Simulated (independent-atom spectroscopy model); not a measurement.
Monte Carlo simulation with 6000 electron tracks, free-atom Dirac elastic cross sections and the Joy-Luo stopping power; no straggling, secondaries or channelling. Densities come from database cells, mostly DFT-relaxed, and some compounds are hypothetical. Beam energy 20 keV, normal incidence.

**Question.** Which material comes closest to a target of 0.36 for backscatter coefficient?
A. Lu₇Te (9.891 g/cm³)
B. Li₃CoO₃ (3.007 g/cm³)
C. YMnSi (5.144 g/cm³)
D. PrNiC₂ (6.882 g/cm³)
E. Ti₄Al₁₁Zn (3.633 g/cm³)

**Answer.** D. The values are Li₃CoO₃ 0.16; Ti₄Al₁₁Zn 0.21; YMnSi 0.30; PrNiC₂ 0.36; Lu₇Te 0.45.

Cost: 5 timed runs behind this (inputs of 4 to 16 atoms) needed 0.74 to 2.3 s of wall time each (median 1.4 s), on one thread of Intel Xeon at 2.6 GHz (Ice Lake). The hosts were shared with other jobs.
